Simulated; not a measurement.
MnCo:
```yaml
crystal:
  lattice:
    - [2.84109, 0.00000, 0.00000]
    - [0.00000, 2.84109, 0.00000]
    - [0.00000, 0.00000, 2.84109]
  atoms:
    - { symbol: Mn, position: [0.00000, 0.00000, 0.00000] }
    - { symbol: Co, position: [0.50000, 0.50000, 0.50000] }
```

Relaxed with r²SCAN. The run started spin-polarised and ended ferromagnetic. Special points in fractions of this cell's reciprocal vectors: Γ (0.000, 0.000, 0.000); X (0.000, 0.500, 0.000); M (0.500, 0.500, 0.000); R (0.500, 0.500, 0.500).

List the band energies nearest the Fermi level at these points for r²SCAN (plane waves, PAW).

In eV from the Fermi level; about four levels below and three above (degenerate sets whole), none deeper than 8.9 eV; … stands for higher levels left out; points with the same levels are listed once.

```tsv
k	below	above
Γ ↑	-2.22 -2.22 -2.22 -1.32 -1.32	0.28 0.28 0.28
X ↑	-1.64 -1.64 -1.03 -0.97 -0.29	0.55 …
M ↑	-1.44 -1.37 -0.88 -0.76	0.56 0.56 0.68 0.68
R ↑	-1.41 -1.41 -0.72 -0.72	…
Γ ↓	-2.69 -2.69 -0.70 -0.70 -0.70	2.71 2.71 3.43 3.43 3.43
X ↓	-0.97 -0.97 -0.74 -0.21	0.55 1.52 1.52
M ↓	-3.77 -3.66 -1.82 -1.82	0.35 0.35 1.93
R ↓	-2.44 -2.44 -2.44 -1.32 -1.32 -1.32	1.97 1.97 4.11 4.11
```

Space group Pm-3m (CsCl type). The workflow started from a Materials Project entry (that database holds measured and hypothetical structures alike); the Crystallography Open Database copy checked does not list it. With Mn and Co taken as one species the cell has the higher symmetry Im-3m, so it may be an ordered model of a mixed-site phase. Its standing as an ambient phase is unchecked. Symmetry was held in the r²SCAN relaxation; whether a distortion lowers the energy is not shown. Magnetic state: ferromagnetic, chosen from 5 collinear starts compared on coarse meshes (ties went to the first, and starts can fall back to one state), not a proven ground state. Other orbital occupations within this spin state were not tried.

Potentials: the later of the program's two PAW sets.
